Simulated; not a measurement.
PtS₂:
```xyz
3
Lattice="3.5508 0.0000 0.0000 -1.7754 3.0751 0.0000 0.0000 0.0000 5.2026" Properties=species:S:1:pos:R:3 pbc="T T T"
Pt     0.0000     0.0000     0.0000
S      0.0000     2.0501     1.2256
S      1.7754     1.0250     3.9770
```

Relaxed with r²SCAN+D4.

Give charges and volumes of the independent atoms from Bader basins, plane-wave PAW r²SCAN+D4.



```
atom  Bader charge (e)  Bader volume (Å³)
----  ----------------  -----------------
Pt1              +0.53               16.0
S2               -0.27               20.4
```

Space group P-3m1 (CdI2 type). Symmetry was held in the r²SCAN+D4 relaxation. The run is not spin-polarised. Scalar-relativistic: spin–orbit coupling is off unless named, which matters more the heavier the elements.

Potentials: the later of the program's two PAW sets.
